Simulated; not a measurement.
# PaTe (WC-type structure)

The computed numbers are results of PBE, scalar-relativistic (collinear spin) in a plane-wave PAW code at 420 eV, Γ-centred 10×10×8 mesh, 0.05 eV Gaussian smearing; PAW files: the program's generated set soft_2.

```xyz
2
Lattice="3.7973 0.0000 0.0000 -1.8986 3.2885 0.0000 0.0000 0.0000 4.5051" Properties=species:S:1:pos:R:3 pbc="T T T"
Pa    0.0000    0.0000    0.0000
Te    1.8986    1.0962    2.2526
```

This is a trial structure: such lanthanide and actinide compounds mostly take the rock-salt structure.

Magnetic state: ferromagnetic, site spin moments Pa 0.79 μB.

The geometry was relaxed with PBE and stays fixed; the gap of the first row includes a band path, the others are on their meshes. A negative pressure means that the level wants a smaller cell.

```json
{"level": "PBE", "k-mesh": "10×10×8", "gap (eV)": "metal", "P (GPa)": "0.0", "largest spin moment (μB)": "0.79", "f electrons (Löwdin)": "1.71", "rough cost (core-min)": "–"}
```

(1) One more run on this cell gave a gap of zero (metallic), a pressure of 2.4 GPa, a largest spin moment of 0.92 μB. Which level was it?
A. LDA (10×10×8)
B. PBEsol (10×10×8)
C. r²SCAN (10×10×8, 500 eV)

(2) One more run on this cell gave a gap of zero (metallic), a pressure of -5.4 GPa, a largest spin moment of 0.69 μB. Which level was it?
A. PBEsol (10×10×8)
B. LDA (10×10×8)
C. r²SCAN (10×10×8, 500 eV)

Answers:

(1) C.

(2) B.

The levels offered and not asked for:
```json
{"level": "PBEsol", "k-mesh": "10×10×8", "gap (eV)": "metal", "P (GPa)": "-3.8", "largest spin moment (μB)": "0.77", "f electrons (Löwdin)": "1.70", "rough cost (core-min)": "–"}
```

**Why the levels differ.**

To first order a pressure P at this geometry moves the equilibrium volume by ΔV/V ≈ P/B0, with B0 = 71 GPa from PBE's equation of state: r²SCAN 2.40/71.3 = +3.4 %, about 29.1 Å³/atom; PBEsol −3.82/71.3 = −5.4 %, about 26.6 Å³/atom; LDA −5.42/71.3 = −7.6 %, about 26.0 Å³/atom (from 28.13). These are estimates, not relaxations, and those over 6 % overshoot where the cell shrinks, since it stiffens.

The pressures rise from LDA over PBEsol to PBE. The gradient terms favour an uneven density and so weaken the binding; PBEsol's are smaller than PBE's, and LDA has none.

No row holds spin–orbit coupling, which matters for elements this heavy.

The run wasn't fully tested for a lower electronic state.

Levels after the first row that show no cost went on from its state.

Pressures are a third of the stress tensor's trace; costs are rough, on shared cores (Arm Neoverse V2).
